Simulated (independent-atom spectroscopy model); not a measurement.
X-ray reflectivity of In / GaAs / MgO

Calculated: specular X-ray reflectivity by Parratt recursion with Névot-Croce roughness and Henke factors; no beam divergence or background; θ is the grazing angle of incidence, not 2θ. Photon energy 6930.3 eV; layers from the top.

| layer | density (g/cm³) | thickness (nm) | roughness of its top (nm) |
| --- | --- | --- | --- |
| In | 6.24 | 3.58 | 0.22 |
| GaAs | 5.32 | 55.9 | 0.51 |
| MgO | 3.58 | substrate | 0.36 |

```
θ (°)  log₁₀ R
 0.07    -0.02
 0.09    -0.02
 0.11    -0.03
 0.13    -0.04
 0.15    -0.04
 0.17    -0.05
 0.19    -0.06
 0.21    -0.06
 0.23    -0.07
 0.25    -0.08
 0.27    -0.09
 0.29    -0.11
 0.31    -0.13
 0.33    -0.16
 0.35    -0.22
 0.37    -0.53
 0.39    -0.73
 0.41    -0.89
 0.43    -1.03
 0.45    -1.24
 0.47    -1.16
 0.49    -1.43
 0.51    -1.46
 0.53    -1.40
 0.55    -1.64
 0.57    -1.72
 0.59    -1.61
 0.61    -1.74
 0.63    -1.94
 0.65    -1.84
 0.67    -1.83
 0.69    -2.04
 0.71    -2.12
 0.73    -2.00
 0.75    -2.06
 0.77    -2.26
 0.79    -2.27
 0.81    -2.17
 0.83    -2.26
 0.85    -2.46
 0.87    -2.44
 0.89    -2.35
 0.91    -2.44
 0.93    -2.64
 0.95    -2.61
 0.97    -2.52
 0.99    -2.62
 1.01    -2.82
 1.03    -2.80
 1.05    -2.70
```

The reflectivity stays below one half from 0.37° on. Away from its ends the grid shows 9 minima deeper than 0.02 in log₁₀ R, and log₁₀ R is -2.7 at 1.05°.
